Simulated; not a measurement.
MgS (rock salt), relaxed with PBEsol (plane waves, PAW): a = b = c = 5.1815 Å, α = β = γ = 90.00°.

* **gap (eV)**: 2.73
* **ΔH_f (eV/atom)**: -1.49
* **B₀ by P(V) fit (GPa)**: 78.1
* **K_Hill (GPa)**: 78.2
* **G_Hill (GPa)**: 54.8
* **electron conductivity mass (mₑ)**: 0.34
* **Θ_D (K)**: 574

**Question.** The same phase is relaxed and computed with r²SCAN in the same code. What are the cell and these values now?

**Answer.** a = 5.205 Å, b = 5.205 Å, c = 5.205 Å, α = 90.00°, β = 90.00°, γ = 90.00°.

- gap (eV): 3.47
- ΔH_f (eV/atom): -1.67
- B₀ by P(V) fit (GPa): 79.8
- K_Hill (GPa): 79.9
- G_Hill (GPa): 57.5
- electron conductivity mass (mₑ): 0.35
- Θ_D (K): 589

All cells were relaxed under the symmetry of their starts (and spin orders); stability against distortions was not tested throughout.

Potentials: the earlier of the program's two PAW sets. The files were generated under PBE; for other functionals the program regenerates the frozen cores, and for LDA and PBEsol the local potential too.

The program is a plane-wave DFT code.

Formation energies count from the lowest solids of the elements computed at the same level, not from gases.
